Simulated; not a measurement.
The relaxed structure here is a generated cell of GeRh3: the first start was made by placing the elements on the sites of a structure type, and the end was not matched to a known phase here, so it may be hypothetical.

A relaxed structure of GeRh3. Space group Cmcm (No. 63). These are r2SCAN (plane waves to 500 eV, PAW, scalar-relativistic) values and carry that method's errors.

```cif
data_Ge4Rh12
_chemical_formula_sum 'Ge4 Rh12'
_space_group_name_H-M_alt 'Cmcm'
_space_group_IT_number 63
_space_group_name_Hall '-C 2c 2'
_cell_length_a 7.04502
_cell_length_b 5.71802
_cell_length_c 5.50877
_cell_angle_alpha 90.000
_cell_angle_beta 90.000
_cell_angle_gamma 90.000
loop_
_atom_site_label
_atom_site_type_symbol
_atom_site_symmetry_multiplicity
_atom_site_Wyckoff_symbol
_atom_site_fract_x
_atom_site_fract_y
_atom_site_fract_z
_atom_site_occupancy
Ge1 Ge 4 c 0.00000 0.22783 0.75000 1
Rh1 Rh 4 c 0.00000 0.19671 0.25000 1
Rh2 Rh 8 e 0.28922 0.00000 0.00000 1
```
(The calculation used a cell of 8 atoms; values per cell refer to that cell.)

Volume per atom: 13.87 Å³
Band gap: no gap (metallic)
Density of states at the Fermi level: about 1.1 states/eV/atom (0.05 eV Fermi–Dirac broadening, 11×11×9 k-mesh)
Shortest distances: Ge–Rh 2.43 Å; Rh–Rh 2.67 Å
k-mesh: 11×11×9

Band energies at high-symmetry points (eV from the Fermi level; labels of this space group; no spin-orbit coupling), from −5 eV up to 5.0 eV:

```tsv
point	energies
Γ	-4.93 -4.85 -4.53 -3.91 -3.89 -3.65 -3.64 -3.25 -2.97 -2.96 -2.69 -2.64 -2.41 -2.03 -1.94 -1.46 -1.38 -1.32 -1.18 -0.91 -0.82 -0.55 -0.36 0.04 0.12 0.31 0.67 1.79 2.80 2.99 3.65 4.44
Y	-4.94 -4.91 -4.34 -4.29 -4.26 -3.94 -3.91 -3.88 -3.81 -3.59 -3.08 -2.69 -2.27 -2.11 -1.90 -1.77 -1.66 -1.48 -1.06 -1.04 -0.80 -0.63 -0.46 -0.45 0.00 0.02 0.38 0.43 0.47 0.49 0.84 1.08 3.66
F0	-4.83 -4.72 -4.49 -4.25 -4.19 -4.09 -3.96 -3.88 -3.56 -3.55 -3.34 -2.79 -2.37 -2.08 -2.06 -1.84 -1.82 -1.40 -1.07 -0.73 -0.72 -0.67 -0.56 -0.36 -0.06 -0.04 0.27 0.47 0.48 0.83 1.35 1.35 3.76
Δ0	-4.83 -4.72 -4.49 -4.25 -4.19 -4.09 -3.96 -3.88 -3.56 -3.55 -3.34 -2.79 -2.37 -2.08 -2.06 -1.84 -1.82 -1.40 -1.07 -0.73 -0.72 -0.67 -0.56 -0.36 -0.06 -0.04 0.27 0.47 0.48 0.83 1.35 1.35 3.76
Z	-4.73 -4.73 -4.33 -4.33 -4.08 -4.08 -3.63 -3.63 -3.39 -3.39 -2.94 -2.94 -2.61 -2.61 -2.41 -2.41 -1.81 -1.81 -1.14 -1.14 -1.04 -1.04 -0.55 -0.55 -0.32 -0.32 1.97 1.97 2.87 2.87 3.27 3.27
B0	-4.86 -4.86 -4.31 -4.31 -4.20 -4.20 -3.53 -3.53 -3.50 -3.50 -3.01 -3.01 -2.76 -2.76 -2.13 -2.13 -1.92 -1.92 -1.30 -1.30 -0.87 -0.87 -0.63 -0.63 0.00 0.00 0.12 0.12 0.62 0.62 1.85 1.85
G0	-4.86 -4.86 -4.31 -4.31 -4.20 -4.20 -3.53 -3.53 -3.50 -3.50 -3.01 -3.01 -2.76 -2.76 -2.13 -2.13 -1.92 -1.92 -1.30 -1.30 -0.87 -0.87 -0.63 -0.63 0.00 0.00 0.12 0.12 0.62 0.62 1.85 1.85
T	-4.73 -4.73 -4.31 -4.31 -4.26 -4.26 -3.51 -3.51 -3.36 -3.36 -3.10 -3.10 -3.03 -3.03 -2.05 -2.05 -1.76 -1.76 -1.33 -1.33 -0.75 -0.75 -0.63 -0.63 0.11 0.11 0.11 0.11 0.42 0.42 1.10 1.10
```

The calculation was run without spin polarisation, so a magnetic state was not tried.

It was reached from a disturbed copy of a Pmmn (No. 59) cell (AFLOW prototype A3B_oP8_59_bf_a (D0_a, as in TiCu3)), against which it lies -0.04 eV/atom.
